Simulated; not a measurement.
**One site varied: 6H type, P6₃mc compounds of N**

Candidates compared on computed values. All rows share the structure (6H type, P6₃mc) and keep N fixed, while the element on the remaining site is varied. Ratios to the reference expose how stiffness follows bond length.

The yardstick is 6H-GaN.

Data:

Methods, by column: bond length, volume per atom: PBE, relaxed cell; bulk modulus, shear modulus: PBE, elastic tensor, Hill average; gap: PBE.

Model: ln(d/d_ref), a natural logarithm; ln(K/K_ref), a natural logarithm; relative value = row/reference.

| crystal | shortest bond (Å) | V (Å³/atom) | K (GPa) | G (GPa) | gap (eV) | ln(d/d_ref) | ln(K/K_ref) | K (relative) |
|---|---|---|---|---|---|---|---|---|
| 6H-InN | 2.184 | 16.08 | 121 | 52.6 | 0.00 | 0.104 | −0.352 | 0.70 |
| 6H-BN | 1.568 | 5.96 | 371 | 381 | 5.19 | −0.227 | 0.769 | 2.16 |
| 6H-GaN, reference | 1.968 | 11.76 | 172 | 103 | 1.59 | 0.000 | 0.000 | 1.00 |
| 6H-AlN | 1.902 | 10.66 | 193 | 120 | 3.80 | −0.034 | 0.115 | 1.12 |

Started from generated or typed cells, with no claim that the phase is known: 6H-InN; 6H-BN; 6H-GaN; 6H-AlN. Over 15 meV/atom above the lowest phase of their formula at hand: 6H-BN (65 meV/atom, r²SCAN), 6H-AlN (17 meV/atom, r²SCAN). No gap (0.00) means none at this level, which can close a small real gap. Spin–orbit coupling is left out unless named; it moves the gap of 6H-GaN by under 0.05 eV.

Worked example:

The steps for 6H-InN:

ln(d/d_ref): ln(2.184/1.968) = 0.104; ln(K/K_ref): ln(121/172) = −0.352; relative bulk modulus: 121/172 = 0.70.

Result:

Ranking by relative bulk modulus, highest first: 6H-BN (2.16 ± 0.22), 6H-AlN (1.12 ± 0.11) ≈ 6H-GaN (1.00 ± 0.10), 6H-InN (0.70 ± 0.070). The ± follows from allowances picked for this note (bulk modulus 10 %), carried to first order and added in quadrature, each row's own inputs moving alone; ≈ joins neighbours closer than their two ± added in quadrature.

Caveats:

Members need not be the stable phase of their formula. Rows are a sample of the computed members of this series, without regard to agreement with measurement. Limits of the draw: no layered crystals, gaps over 0.2 eV where gaps are compared; for moduli and speeds, an anisotropy index under 2.5, no layered crystals. As a rule kept out of such tables: 4f compounds, open-shell compounds run without a Hubbard term, cells found unstable in the tests at hand, cells close to a higher symmetry, and runs set to a pressure or over 12 % in volume from the crystal's fullest run.
